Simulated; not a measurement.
**Relaxing AlB2-type AcAg2**

The computed numbers are results of PBEsol, scalar-relativistic (no spin polarisation) in a plane-wave PAW code at 600 eV, Γ-centred 8×8×8 mesh, 0.05 eV Gaussian smearing. The datasets are the program's generated set soft_2.

The start was a prototype's sites filled with these elements, not a measured cell.

The start:

```
Ac Ag
1.0
     4.46372    0.00000    0.00000
    -2.23186    3.86570    0.00000
     0.00000    0.00000    4.83315
Ac Ag
1 2
Cartesian
  0.0000 0.0000 0.0000
  0.0000 2.5771 2.4166
  2.2319 1.2886 2.4166
```

The first steps of the search for zero pressure:

```tsv
run	level	k-mesh	kind	V (Å³/atom)	P (GPa)	gap on the mesh (eV)
1	PBEsol	6×6×4	fixed cell	27.80	0.0	metal
```

In a fixed cell the atoms aren't relaxed, so its pressure can be far from that of the relaxed cell at the same volume.

(1) At which volume does PBEsol reach zero pressure?

Answer:

(1) 25.79 Å³/atom, about 7.2 % under the start.

The steps that followed:

```tsv
run	level	k-mesh	kind	V (Å³/atom)	P (GPa)	E − E(final) (meV/atom)	gap on the mesh (eV)
2	PBEsol	6×6×4	shape and atoms relaxed, volume fixed	27.80	-2.9	–	metal
3	PBEsol	6×6×4	shape and atoms relaxed, volume fixed	27.26	-2.6	–	metal
4	PBEsol	6×6×4	shape and atoms relaxed, volume fixed	25.90	0.4	–	metal
5	PBEsol	6×6×4	shape and atoms relaxed, volume fixed	26.06	0.0	–	metal
6	PBEsol	8×8×8	shape and atoms relaxed, volume fixed	26.06	-0.7	0.6	metal
7	PBEsol	8×8×8	shape and atoms relaxed, volume fixed	25.94	-0.4	0.2	metal
8	PBEsol	8×8×8	shape and atoms relaxed, volume fixed	25.79	0.0	0.0	metal
```

The final structure (symmetry read at 0.01 Å). It takes space group P6/mmm (No. 191, hexagonal). Conventional cell: a = 4.775 Å, b = 4.775 Å, c = 3.918 Å, α = 90.00°, β = 90.00°, γ = 120.00°. Around Ac (site symmetry 6/mmm) lie 12 Ag at 3.38 Å. Ag (site symmetry -6m2) is surrounded by 3 Ag at 2.76 Å. (Shells end 15 % past the nearest neighbour.)

```csv
atom,site,symmetry,x,y,z
Ac,1a,6/mmm,0.0000,0.0000,0.0000
Ag,2d,-6m2,0.3333,0.6667,0.5000
```

- At the final geometry the gap, band path included, is zero (metallic).
- The equation of state gives B0 = 62 GPa and B0′ = 3.9.
- Against the elements' standard states, run alike and uncorrected, the formation energy is -0.29 eV/atom.
- The runs in the table took roughly 5 core-minutes.

**Reading the result.**

With 59 valence electrons in the calculation's cell and no magnetic order, the bands, two electrons each, can't all be full or empty: band theory demands a metal.

Scalar-relativistic only: spin–orbit splittings of the heavy atoms' levels are missing.
